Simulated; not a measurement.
A starting guess for GeSe:

```yaml
crystal:
  lattice:
    - [0.00000, 2.70749, 2.70749]
    - [2.70749, 0.00000, 2.70749]
    - [2.70749, 2.70749, 0.00000]
  atoms:
    - { symbol: Se, position: [0.00000, 0.00000, 0.00000] }
    - { symbol: Ge, position: [0.50000, 0.50000, 0.50000] }
```

### Question
What pressure does DFT-PBEsol with PAW potentials find here?

### Answer
6.4 GPa.

### Question
Cell and atoms are relaxed under the start's symmetry. What changes?

### Answer
The volume grows by 8.3 % and the energy changes by -30 meV/atom; space group Fm-3m. Structure at the end of this first relaxation, on a coarse k-mesh:
```yaml
crystal:
  lattice:
    - [0.00000, 2.78026, 2.78026]
    - [2.78026, 0.00000, 2.78026]
    - [2.78026, 2.78026, 0.00000]
  atoms:
    - { symbol: Se, position: [0.00000, 0.00000, 0.00000] }
    - { symbol: Ge, position: [0.50000, 0.50000, 0.50000] }
```

A made-up cell: these elements were put on the sites of a structure type; the Crystallography Open Database copy checked does not list it. It is not the phase usual at ambient conditions (space group No. 62). Symmetry was held in the PBEsol relaxation; its stability against distortions is not shown here.

Potentials: the later of the program's two PAW sets.
